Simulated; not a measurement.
AlCl3:
```
CELL_PARAMETERS angstrom
      2.92265     5.05828     0.00000
     -2.92265     5.05828     0.00000
     -1.89039     0.00000     5.68285
ATOMIC_POSITIONS crystal
  Al 0.16656 0.16656 0.00000
  Al 0.83344 0.83344 0.00000
  Cl 0.78093 0.21907 0.76678
  Cl 0.21907 0.78093 0.23322
  Cl 0.92944 0.42522 0.23124
  Cl 0.07056 0.57478 0.76876
  Cl 0.42522 0.92944 0.76876
  Cl 0.57478 0.07056 0.23124
```

Tensor components refer to the Cartesian frame of this cell.

### Question
Give the high-frequency dielectric tensor and the Born effective charge tensors of the independent atoms from DFPT, LDA (plane waves, PAW).

### Answer

ε∞:
```
 3.44   0.00  -0.01
 0.00   3.44   0.00
-0.01   0.00   3.07
```
Z* of atom 1 (Al), rows: field, columns: displacement, in e:
```
 3.19   0.00  -0.01
 0.00   3.20   0.00
-0.01   0.00   2.17
```
Z* of atom 3 (Cl), rows: field, columns: displacement, in e:
```
-0.68   0.00  -0.19
 0.00  -1.45   0.00
-0.22   0.00  -0.71
```
Z* of atom 5 (Cl), rows: field, columns: displacement, in e:
```
-1.26   0.33   0.10
 0.33  -0.87   0.17
 0.12   0.21  -0.73
```

Space group C2/m. The workflow started from a Materials Project entry (that database holds measured and hypothetical structures alike); the Crystallography Open Database files this formula in space group No. 12, but the cells were not matched. Its standing as an ambient phase is unchecked. The cell was relaxed with LDA under the symmetry of its start; its stability against distortions is not shown here. A crystal of weakly bound layers computed without a dispersion correction: the cell and the soft elastic constants depend strongly on that.

Potentials: the earlier of the program's two PAW sets. The files were generated under PBE; for other functionals the program regenerates the frozen cores, and for LDA and PBEsol the local potential too.
